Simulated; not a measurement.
An input (plane waves, PAW) for PaS (zincblende structure) that has something wrong with it:

```yaml
crystal:
  lattice:
    - [0.0, 3.0381613055, 3.0381613055]
    - [3.0381613055, 0.0, 3.0381613055]
    - [3.0381613055, 3.0381613055, 0.0]
  atoms:
    - { symbol: Pa, position: [0.0, 0.0, 0.0], spin: 2.0 }
    - { symbol: S, position: [0.25, 0.25, 0.25] }
basis:
  ecutwfc: 420
  ecutrho_ratio: 4
kpoints:
  mp_grid: { grid: [10, 10, 10] }
hamiltonian:
  xc: pbesol
scf:
  occupations: { method: fermi_dirac, width: 0.3 }
  n_extra_bands: 0
  max_iter: 50
output:
  forces: true
  stress: true
magnetization:
  spin_polarized: true
```

Launched as:
```sh
dft run input.yaml --threads 4 --pin off --max-ram 4096MiB --backend cpu --events-out ev --progress --plain --runs-dir out
```

**Question.** What is wrong with it?

**Answer.** Too few bands. Against the sound input: scf.n_extra_bands: 0; scf.occupations: {"method": "gaussian", "width": 0.05} → {"method": "fermi_dirac", "width": 0.3} (the cap on iterations is only a precaution).

What the program printed:

```
Error: inconsistent input (scf.n_extra_bands): n_bands = 10 cannot host the net starting moment |Σ_I m_I| = 2.0000 μB: with N_el = 19 the majority spin channel must hold (N_el + |M|)/2 = 10.5000 electrons at no more than one per band — at least 11 bands (10 bands cap the reachable moment at 2·n_bands − N_el = 1.0000 μB); raise scf.n_extra_bands until at least 11 bands are solved (omitted, it auto-derives to 19)
```

The input was refused before any iteration. It ran for 0.21 s on 4 threads of Arm Neoverse N1, with other jobs on the host, peak memory 0.088 GiB. The run before the change (PBEsol, 420 eV, 10×10×10 mesh) gave:

```tsv
run	P (GPa)	gap on the mesh (eV)	cell moment (μB)	largest force component (eV/Å)
sound	0.0	metal	1.08	0.000
```

The two runs also differ in their start: the sound one had the moments 0.72, 0.00 μB typed, and went on from the state of an earlier run.

This is a trial structure: such lanthanide and actinide compounds mostly take the rock-salt structure.

Of that run: The run wasn't fully tested for a lower electronic state. No antiparallel order was tried.
